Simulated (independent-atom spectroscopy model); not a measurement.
Calculated thin-foil intensities (RBEB ionisation, xraylib yields and rates) for an ideal detector. Only a fixed set of main lines is modelled (Kα, Kβ; from Sc Lℓ, Lη, Lα, Lβ1-4,6,15, Lγ1-3; from Gd Mα and Mβ, which are rough), and Siegbahn partners within 80 eV are merged at their weighted mean. Lines under 0.5 % are left out. Conditions: 200 keV beam, spectrum up to 20 keV.

Question: Which composition gives this spectrum?

```tsv
energy (keV)	relative intensity
0.348	5.7
0.353	2.8
0.396	6.2
0.400	3.2
0.468	1.7
1.239	35.5
1.272	13.8
1.740	100.0
1.836	2.8
4.089	59.5
4.460	7.6
5.546	2.3
6.269	55.7
6.284	0.67
6.940	4.8
6.977	24.7
7.097	6.8
7.116	0.54
7.367	9.4
8.105	4.3
8.413	2.8
```

In this model the signal per atom, relative to the largest, is 1.00 for the peak at 4.089, 0.936 for the peak at 6.269, 0.841 for the peak at 1.740.

A. Tb₂ScSi₄
B. Tb₂ScSi₂
C. Tb₂ScSi
D. TbScSi₂

Answer: D. Assignments: 0.348 Sc Lℓ, 0.353 Sc Lη, 0.396 Sc Lα1,2, 0.400 Sc Lβ1, 0.468 Sc Lβ3,4, 1.239 Tb Mα1,2, 1.272 Tb Mβ, 1.740 Si Kα1,2, 1.836 Si Kβ1,3, 4.089 Sc Kα1,2, 4.460 Sc Kβ1,3, 5.546 Tb Lℓ, 6.269 Tb Lα1,2, 6.284 Tb Lη, 6.940 Tb Lβ4, 6.977 Tb Lβ1, 7.097 Tb Lβ3, 7.116 Tb Lβ6, 7.367 Tb Lβ2,15, 8.105 Tb Lγ1, 8.413 Tb Lγ2,3. Intensity over signal per atom gives Sc 59.5/1.00 ≈ 59, Tb 55.7/0.936 ≈ 59, Si 100.0/0.841 ≈ 120, in the ratio 1 : 1 : 2.
